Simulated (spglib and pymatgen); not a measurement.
# CaI2 in P-3m1

Space group P-3m1 (No. 164); a = b = 4.529 Å, c = 7.210 Å, α = β = 90.00°, γ = 120.00°

```tsv
atom	site	symmetry	x	y	z
Ca	1a	-3m.	0.0000	0.0000	0.0000
I	2d	3m.	0.3333	0.6667	0.2443
```

**Question.** What layers does a cut along (012) meet, and what is the surface unit cell?

**Answer.** Surface mesh 4.529 Å × 10.654 Å, angle 90.0°, area 48.25 Å². The stacking repeats (up to a lateral shift) every 2.654 Å. Layers (atoms within 0.1 Å grouped), per mesh:

```csv
layer,height (Å),atoms,formal charge,gap to next (Å)
1,0.00,I,-1,0.41
2,0.41,Ca,+2,0.41
3,0.82,I,-1,1.83
```

With formal charges Ca +2, I -1: the layers are charged, but a repeat unit that starts at layer 1 has no dipole, Tasker type II (non-polar for that cut).

Structure: Materials Project mp-30031, relaxed with DFT. Analysis: spglib and pymatgen, 0.01 Å.
